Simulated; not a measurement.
Rb2LiScF6 in space group Fm-3m (No. 225; Rb on 8c, Li on 4b, Sc on 4a, F on 24e) at seven volumes, r²SCAN in a plane-wave PAW code, atoms relaxed at each in a fixed cubic cell. One row is withheld.

```tsv
V (Å³/atom)	P (GPa)	gap on the k-mesh (eV)
13.041	5.81	7.68
13.471	?	?
13.901	1.58	7.61
14.331	0.00	7.58
14.761	-1.28	7.56
15.191	-2.35	7.54
15.621	-3.21	7.52
```

### Question
Fit the shown pressures and predict the withheld one.

### Answer
P = (3/2)B₀(x^(7/2) − x^(5/2))[1 + (3/4)(B′ − 4)(x − 1)] with x = (V₀/V)^(2/3). Least squares on the six rows gives V₀ = 14.333 Å³/atom, B₀ = 47.4 GPa, B′ = 5.54. At V = 13.471, x = 1.0422 and P = 3.49 GPa. The run itself gave 3.51 GPa.

### Question
Do the same for the gap.

### Answer
A parabola in y = ln(V/V₀) gives E_g = 7.58 + (-0.9)y + (2)y² eV; at y = -0.0620 that is 7.64 eV. The run gave 7.64 eV.

The workflow started from a Materials Project entry (that database holds measured and hypothetical structures alike); the Crystallography Open Database copy checked does not list it. Whether it is the stable phase at ambient conditions was not checked. The r²SCAN relaxation kept the symmetry of its start; whether a distortion lowers the energy is not shown. The run is not spin-polarised. Spin–orbit coupling is left out wherever it is not named.

Potentials: the later of the program's two PAW sets.
